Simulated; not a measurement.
## Computed properties of C

C:
```yaml
crystal:
  lattice:
    - [3.79469, 0.00000, 0.00000]
    - [0.00000, 3.79469, 0.00000]
    - [0.00000, 0.00000, 3.79469]
  atoms:
    - { symbol: C, position: [0.25000, 0.00000, 0.50000] }
    - { symbol: C, position: [0.75000, 0.00000, 0.50000] }
    - { symbol: C, position: [0.00000, 0.50000, 0.25000] }
    - { symbol: C, position: [0.00000, 0.50000, 0.75000] }
    - { symbol: C, position: [0.50000, 0.25000, 0.00000] }
    - { symbol: C, position: [0.50000, 0.75000, 0.00000] }
    - { symbol: C, position: [0.00000, 0.00000, 0.00000] }
    - { symbol: C, position: [0.50000, 0.50000, 0.50000] }
```

Space group Pm-3n (No. 223), A15 (β-W type); conventional cell a = 3.7947 Å, b = 3.7947 Å, c = 3.7947 Å, α = 90.00°, β = 90.00°, γ = 90.00°.

Method: plane-wave PAW LDA. Structure relaxed to zero pressure with the same functional. Other levels are named where they apply.

### Cell and energy

- Volume per atom = 6.83 Å³
- Density = 2.92 g/cm³

### Electronic structure

- Electronic character = metallic (no gap)
- Density of states at the Fermi level = 0.40 states/eV per atom (mean over ±0.08 eV)

### Mechanics

- Bulk modulus (Birch–Murnaghan fit): 181 GPa
- Pressure derivative B′: 3.2

### Phonons

Zone-centre stability: unstable, softest mode 819i cm⁻¹

A made-up cell: these elements were put on the sites of a structure type; neither database checked (COD, Materials Project) lists it. It is not the phase usual at ambient conditions (space group No. 194, 227). The LDA relaxation kept the symmetry of its start. A crystal of weakly bound molecules computed without a dispersion correction: the cell and the soft elastic constants depend strongly on that. As this level gives no gap, phonon frequencies hold no LO–TO term and depend on the k-mesh and smearing (Fermi–Dirac, 0.1 eV here). On the denser mesh and wider smearing of the elastic run this cell carries a stress of 0.3 GPa.

Potentials: the earlier of the program's two PAW sets. The files were generated under PBE; for other functionals the program regenerates the frozen cores, and for LDA and PBEsol the local potential too.
